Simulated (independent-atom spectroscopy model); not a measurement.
Calculated thin-foil intensities (RBEB ionisation, xraylib yields and rates) for an ideal detector. Only a fixed set of main lines is modelled (Kα, Kβ; from Sc Lℓ, Lη, Lα, Lβ1-4,6,15, Lγ1-3; from Gd Mα and Mβ, which are rough), and Siegbahn partners within 80 eV are merged at their weighted mean. Lines under 0.5 % are left out. Conditions: 80 keV beam, spectrum up to 20 keV.

Question: Every element of the compound shows at least one peak. Which elements are present, and in what ratio?

| energy (keV) | relative intensity |
| --- | --- |
| 0.811 | 3.8 |
| 0.831 | 0.90 |
| 0.930 | 61.6 |
| 0.949 | 15.8 |
| 1.022 | 3.1 |
| 1.522 | 100.0 |
| 1.570 | 25.8 |
| 3.188 | 2.2 |
| 3.437 | 0.74 |
| 3.604 | 59.5 |
| 3.844 | 25.9 |
| 3.915 | 9.9 |
| 4.101 | 7.5 |
| 4.349 | 3.3 |
| 4.600 | 2.0 |
| 6.545 | 2.2 |
| 7.411 | 49.9 |
| 7.580 | 0.55 |
| 8.041 | 47.9 |
| 8.313 | 4.0 |
| 8.402 | 20.5 |
| 8.456 | 0.52 |
| 8.537 | 5.3 |
| 8.757 | 8.5 |
| 8.905 | 6.4 |
| 9.780 | 3.6 |
| 10.121 | 2.3 |

In this model the signal per atom, relative to the largest, is 0.616 for the peak at 0.930, 1.00 for the peak at 1.522, 0.595 for the peak at 3.604.

Answer: YbCuSb. Assignments: 0.811 Cu Lℓ, 0.831 Cu Lη, 0.930 Cu Lα1,2, 0.949 Cu Lβ1, 1.022 Cu Lβ3,4, 1.522 Yb Mα1,2, 1.570 Yb Mβ, 3.188 Sb Lℓ, 3.437 Sb Lη, 3.604 Sb Lα1,2, 3.844 Sb Lβ1, 3.915 Sb Lβ3,4, 4.101 Sb Lβ2,15, 4.349 Sb Lγ1, 4.600 Sb Lγ2,3, 6.545 Yb Lℓ, 7.411 Yb Lα1,2, 7.580 Yb Lη, 8.041 Cu Kα1,2, 8.313 Yb Lβ4, 8.402 Yb Lβ1, 8.456 Yb Lβ6, 8.537 Yb Lβ3, 8.757 Yb Lβ2,15, 8.905 Cu Kβ1,3, 9.780 Yb Lγ1, 10.121 Yb Lγ2,3. Intensity over signal per atom gives Cu 61.6/0.616 ≈ 100, Yb 100.0/1.00 ≈ 100, Sb 59.5/0.595 ≈ 100, in the ratio 1 : 1 : 1.
